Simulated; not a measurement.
YbO:
```
YbO
1.0
    0.00000     2.38538     2.38538
    2.38538     0.00000     2.38538
    2.38538     2.38538     0.00000
Yb O
1 1
Direct
  0.00000   0.00000   0.00000
  0.50000   0.50000   0.50000
```

Relaxed with r²SCAN. Special points in fractions of this cell's reciprocal vectors: Γ (0.000, 0.000, 0.000); X (0.500, 0.000, 0.500); U (0.625, 0.250, 0.625); K (0.375, 0.375, 0.750); L (0.500, 0.500, 0.500); W (0.500, 0.250, 0.750).

List the band energies nearest the Fermi level at these points for DFT-r²SCAN with PAW potentials.

In eV from the Fermi level; about four levels below and three above (degenerate sets whole), none deeper than 8.9 eV; points with the same levels are listed once.

```csv
k,below,above
Γ,-0.55 -0.25 -0.25 -0.25,0.02 0.02 0.02
X,-0.34 -0.34 -0.26 -0.08 -0.08,5.22 7.54 8.12
U,-0.34 -0.33 -0.26 -0.19,1.30 5.05 6.45
L,-0.27 -0.27 -0.25 -0.24,3.45 5.54 6.07 6.07
W,-0.36 -0.36 -0.27 -0.26 -0.26,2.78 2.78 6.29
```

Space group Fm-3m (rock salt). The workflow started from an entry of the Crystallography Open Database (COD). Its standing as an ambient phase is unchecked. Symmetry was held in the r²SCAN relaxation; its stability against distortions is not shown here. The workflow began spin-polarised and lost its moments. That fits divalent Yb, whose full 4f shell carries no moment. The 4f shell is in the valence. No Hubbard U is applied. YbO is known as a small-gap semiconductor; here r²SCAN without U puts the 4f levels at the Fermi level, overlapping the conduction band, and makes it a metal. Scalar-relativistic: spin–orbit coupling is off unless named, which matters more the heavier the elements.

Potentials: the later of the program's two PAW sets.
